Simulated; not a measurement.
Consider the following.

CsVI$_{3}$:
```
CsVI3
1.0
    8.30040     0.00000     0.00000
   -4.15020     7.18836     0.00000
    0.00000     0.00000     6.88637
Cs V I
2 2 6
Direct
  0.66667   0.33333   0.75000
  0.33333   0.66667   0.25000
  0.00000   0.00000   0.50000
  0.00000   0.00000   0.00000
  0.68201   0.84100   0.75000
  0.31799   0.15900   0.25000
  0.84100   0.68201   0.25000
  0.15900   0.31799   0.75000
  0.15900   0.84100   0.75000
  0.84100   0.15900   0.25000
```
The run is spin-polarised; directions of the spins, atom by atom: 0 0 ↑ ↓ 0 0 0 0 0 0.

This is the HSE06-relaxed structure.

Question: All from HSE06 (plane waves, PAW), unless another level is named. Give the smallest direct gap on the standard path.

Answer: 3.74 eV.

Question: And the band gap?

Answer: 3.72 eV (indirect).

Question: Give the conduction-band minimum.

Answer: on the L–M line, at the sampled point a third of the way from L (6 equivalent valleys). The line was sampled only at its ends and thirds, so the true minimum may lie elsewhere on it.

Question: Give the valence-band maximum.

Answer: at H.

Space group P6_3/mmc. The first step of the workflow began from a Materials Project structure, measured or hypothetical; the Crystallography Open Database files this formula in space group No. 194, but the cells were not matched. Whether it is the stable phase at ambient conditions was not checked. The cell was relaxed with HSE06 under the symmetry of its start, as lowered by the spin order; its stability against distortions is not shown here. The final state is antiferromagnetic, the only order run, not a proven ground state. Other orbital occupations within this spin state were not tried. The hybrid was solved on a coarse mesh and on the path, with only two points inside each line; its band edges are the extreme levels among these, with no finer search. Point labels and valley counts follow the cell and symmetry of the run, lower than the named group. Spin–orbit coupling is left out wherever it is not named.

Potentials: the later of the program's two PAW sets.
